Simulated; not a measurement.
Input and command of a plane-wave DFT calculation:

```yaml
crystal:
  lattice:
    - [0.0, 3.3326272467, 3.3326272467]
    - [3.3326272467, 0.0, 3.3326272467]
    - [3.3326272467, 3.3326272467, 0.0]
  atoms:
    - { symbol: Zr, position: [0.0, 0.0, 0.0] }
    - { symbol: Zn, position: [0.75, 0.75, 0.75] }
    - { symbol: Ni, position: [0.3759568226, 0.8721295323, 0.3759568226] }
    - { symbol: Ni, position: [0.3759568226, 0.3759568226, 0.8721295323] }
    - { symbol: Ni, position: [0.3759568226, 0.3759568226, 0.3759568226] }
    - { symbol: Ni, position: [0.8721295323, 0.3759568226, 0.3759568226] }
basis:
  ecutwfc: 500
kpoints:
  mp_grid: { grid: [10, 10, 10] }
hamiltonian:
  xc: r2scan
scf:
  occupations: { method: gaussian, width: 0.1 }
output:
  forces: true
  stress: true
  eigenvalues: true
relax:
  adjacent_minimum: "off"
  f_tol: 0.008
  max_steps: 50
  cell: { stress_tol: 0.08, p_target: 4.0 }
```

```bash
dft run input.yaml --threads 1 --pin off --max-ram 2560MiB --backend cpu --events-out ev --progress --plain --runs-dir out
```

Processor: Arm Neoverse V1, 1 thread, on a host shared with other jobs.

Problem. How long does it run, and how much memory does it take?

Solution. About 2 min on 1 thread of Arm Neoverse V1 (shared host), peak memory 0.63 GiB. It solves 58 bands at 47 k points (the mesh reduced by symmetry) with about 1893 plane waves (on the last cell), in 17 SCF iterations over 2 ionic steps.
